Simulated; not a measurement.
LiNbO₃:
```
LiNbO3
1.0
    2.56845     1.48290     4.62869
   -2.56845     1.48290     4.62869
    0.00000    -2.96579     4.62869
Li Nb O
2 2 6
Direct
  0.71879   0.71879   0.71879
  0.21879   0.21879   0.21879
  0.00073   0.00073   0.00073
  0.50073   0.50073   0.50073
  0.63888   0.89314   0.28136
  0.89314   0.28136   0.63888
  0.28136   0.63888   0.89314
  0.13888   0.78136   0.39314
  0.39314   0.13888   0.78136
  0.78136   0.39314   0.13888
```

Relaxed with r²SCAN. Special points in fractions of this cell's reciprocal vectors: Γ (0.000, 0.000, 0.000); T (0.500, 0.500, 0.500); H2 (0.765, 0.235, 0.500); H0 (0.500, -0.235, 0.235); L (0.500, 0.000, 0.000); S0 (0.368, -0.368, 0.000); S2 (0.632, 0.000, 0.368); F (0.500, 0.000, 0.500).

Task: List the band energies nearest the valence-band maximum at these points for plane-wave PAW r²SCAN.

Result: In eV from the valence-band maximum; about four levels below and three above (degenerate sets whole), none deeper than 8.9 eV; points with the same levels are listed once.

| k | below | above |
|---|---|---|
| Γ | -0.66 -0.52 -0.01 -0.01 | 4.07 4.07 4.53 |
| T | -0.31 -0.31 -0.31 -0.31 | 5.10 5.10 5.29 5.29 5.29 5.29 |
| H2 | -0.58 -0.58 -0.25 -0.25 | 4.34 4.34 5.19 5.19 |
| L | -0.29 -0.29 -0.20 -0.20 | 4.32 4.32 5.17 5.17 |
| S0 | -0.70 -0.49 -0.38 -0.10 | 4.01 4.51 5.13 |
| F | -0.68 -0.66 -0.48 -0.20 | 4.15 4.58 5.04 |

Space group R3c. The cell was relaxed with r²SCAN under the symmetry of its start. The run is not spin-polarised. Spin–orbit coupling is left out wherever it is not named.

Potentials: the earlier of the program's two PAW sets. The files were generated under PBE; for other functionals the program regenerates the frozen cores, and for LDA and PBEsol the local potential too.
